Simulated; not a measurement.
hypothetical HfO$_{2}$ (CdI2 type)

```yaml
crystal:
  lattice:
    - [6.50406, 0.00000, 0.00000]
    - [-1.62602, 2.81634, 0.00000]
    - [0.00000, 0.00000, 5.64833]
  atoms:
    - { symbol: Hf, position: [0.00000, 0.00000, 0.00000] }
    - { symbol: Hf, position: [0.50000, 0.00000, 0.00000] }
    - { symbol: O, position: [0.16667, 0.66667, 0.17172] }
    - { symbol: O, position: [0.66667, 0.66667, 0.17172] }
    - { symbol: O, position: [0.33333, 0.33333, 0.82828] }
    - { symbol: O, position: [0.83333, 0.33333, 0.82828] }
```

A phonon eigenvector at M = (0.5, 0.0, 0.0) is frozen into this cell: atom i moves by Q times the vector below, so Q is the largest atomic displacement, in Å. The cell is held. (q is in reciprocal vectors of the primitive cell; the cell shown is doubled to hold the pattern.)

```csv
atom,x,y,z
Hf1,-0.046,-0.026,-0.011
Hf2,0.046,0.026,0.011
O3,-0.456,-0.263,0.850
O4,0.456,0.263,-0.850
O5,0.456,0.263,-0.850
O6,-0.456,-0.263,0.850
```

Computed with PBE (plane waves to 420 eV, PAW, scalar-relativistic). k mesh 6×12×6 (Γ-centred), Fermi-Dirac smearing 0.05 eV. HfO2 is run without spin polarisation. HfO2 was placed on the CdI2 prototype; in this space group it isn't among the measured cells at hand, so it is a hypothetical phase, unless it forms under other conditions; the measured ambient cells at hand have space group No. 14 or 225. HfO2 was relaxed with its symmetry unable to fall. Spin-orbit coupling is left out, though Hf is heavy.

At one point of the scan the forces (eV/Å) are:

```tsv
atom	Fx	Fy	Fz
Hf1	0.757	0.437	0.156
Hf2	-0.757	-0.437	-0.156
O3	0.501	0.289	-1.097
O4	-0.830	-0.479	1.333
O5	-0.501	-0.289	1.097
O6	0.830	0.479	-1.333
```

Problem. Which point is it?
(A) Q = 0.083 Å
(B) Q = 0.067 Å
(C) Q = 0.100 Å
(D) Q = 0.017 Å

Solution. C, Q = 0.100 Å

(A displaced cell: forces are minus the slopes of the energy, force constants its curvatures, and phonons follow from these.)
